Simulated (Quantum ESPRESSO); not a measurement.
Field gradients of Y2SOF2 from PBE PAW (JTH datasets; density from pw.x of a modified build of Quantum ESPRESSO, gradients reconstructed from it by a script). The input of pw.x:

```
&CONTROL
  calculation = 'scf'
  prefix = 'x'
  pseudo_dir = './pseudo'
  outdir = './out'
  tprnfor = .true.
/
&SYSTEM
  ibrav = 0
  nat = 6
  ntyp = 4
  ecutwfc = 45
  ecutrho = 180
  occupations = 'fixed'
  nbnd = 28
/
&ELECTRONS
  conv_thr = 1e-11
/
ATOMIC_SPECIES
Y 88.906 Y.GGA_PBE-JTH.UPF
S 32.060 S.GGA_PBE-JTH.UPF
O 15.999 O.GGA_PBE-JTH.UPF
F 18.998 F.GGA_PBE-JTH.UPF
CELL_PARAMETERS angstrom
    4.156324905000     0.000000000000     0.000000000000
    0.000000000000     4.156324905000     0.000000000000
    0.000000000000     0.000000000000     5.805556223000
ATOMIC_POSITIONS crystal
Y      0.500000000000     0.000000000000     0.736893963100
Y      0.000000000000     0.500000000000     0.263106036900
S      0.000000000000     0.000000000000     0.500000000000
O      0.500000000000     0.500000000000     0.500000000000
F      0.500000000000     0.500000000000     0.000000000000
F      0.000000000000     0.000000000000     0.000000000000
K_POINTS automatic
6 6 4 0 0 0
```
The cell was made here from a computed Materials Project entry: one of 2 O replaced by S, cell and atoms relaxed (PBE without dispersion, pw.x of Quantum ESPRESSO, symmetry kept). The parent is YOF in P4/nmm; whether this form has been observed was not checked. The swapped cell is a model, not a known phase. Stability against distortions was not tested. The run has no spin polarisation.

Vzz is the sum of three terms, each taken along its main axis: the smooth valence density, the ions (nucleus and frozen core) with the augmentation charges of all other spheres, and the all-electron minus smooth density in the atom's own sphere. The split hangs on the datasets.  Cores are frozen. Against all-electron runs on small test molecules, this scheme's |Vzz| missed by −3 % on S, −2 to +6 % on O, −6 to +4 % (−29 % in KF) on F. Y had no test against all-electron runs.

```tsv
site	smooth valence density	ions and other spheres	own sphere	Vzz (a.u.)
Y (atoms 1, 2)	-0.023	0.029	___	___
S (atom 3)	0.037	-0.034	___	___
O (atom 4)	0.065	-0.056	___	___
F1 (atom 5)	-0.060	0.032	___	___
F2 (atom 6)	-0.087	0.055	___	___
```

Question: What belongs in the gaps?

Answer: 
- Y (atoms 1, 2), own sphere: -0.535
- Y (atoms 1, 2), Vzz (a.u.): -0.528
- S (atom 3), own sphere: 0.098
- S (atom 3), Vzz (a.u.): 0.100
- O (atom 4), own sphere: 0.049
- O (atom 4), Vzz (a.u.): 0.058
- F1 (atom 5), own sphere: -0.159
- F1 (atom 5), Vzz (a.u.): -0.187
- F2 (atom 6), own sphere: -0.196
- F2 (atom 6), Vzz (a.u.): -0.228
